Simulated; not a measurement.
Consider the following.

LaP2Pd2:
```
LaP2Pd2
1.0
   -2.10633     2.10633     4.97034
    2.10633    -2.10633     4.97034
    2.10633     2.10633    -4.97034
La P Pd
1 2 2
Direct
  0.00000   0.00000   0.00000
  0.38658   0.38658   0.00000
  0.61342   0.61342   0.00000
  0.75000   0.25000   0.50000
  0.25000   0.75000   0.50000
```

This is the r²SCAN-relaxed structure.

### Question
All from r²SCAN in a plane-wave PAW code, unless another level is named. Predict the electronic character.

### Answer
metallic (no gap).

### Question
Predict the formation energy from the elements (no fitted shifts).

### Answer
-1.09 eV/atom.

### Question
Give the density of states at the Fermi level.

### Answer
0.28 states/eV per atom (mean over ±0.08 eV).

Space group I4/mmm. The first step of the workflow began from a Materials Project structure, measured or hypothetical; the Crystallography Open Database copy checked does not list it. Its standing as an ambient phase is unchecked. Symmetry was held in the r²SCAN relaxation; whether a distortion lowers the energy is not shown. No spin polarisation was allowed. The references are the lowest solids computed at this level, not always the standard phases. Spin–orbit coupling is left out wherever it is not named.

Potentials: the later of the program's two PAW sets.
